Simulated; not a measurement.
ScCo$_{3}$C (anti-perovskite, Pm-3m), a = 3.7755 Å, b = 3.7755 Å, c = 3.7755 Å, α = 90.00°, β = 90.00°, γ = 90.00°.

This is the r²SCAN-relaxed structure.

Problem. All from r²SCAN (plane waves, PAW), unless another level is named. Give the electronic character.

Solution. metallic (no gap).

Problem. Predict the formation energy from the elements (no fitted shifts).

Solution. -0.15 eV/atom.

Problem. Predict the density of states at the Fermi level.

Solution. 0.22 states/eV per atom (mean over ±0.08 eV).

The workflow started from a Materials Project entry (that database holds measured and hypothetical structures alike); the Crystallography Open Database copy checked does not list it. Its standing as an ambient phase is unchecked. The cell was relaxed with r²SCAN under the symmetry of its start; its stability against distortions is not shown here. No spin polarisation was allowed. The references are the lowest solids computed at this level, not always the standard phases.

Potentials: the later of the program's two PAW sets.
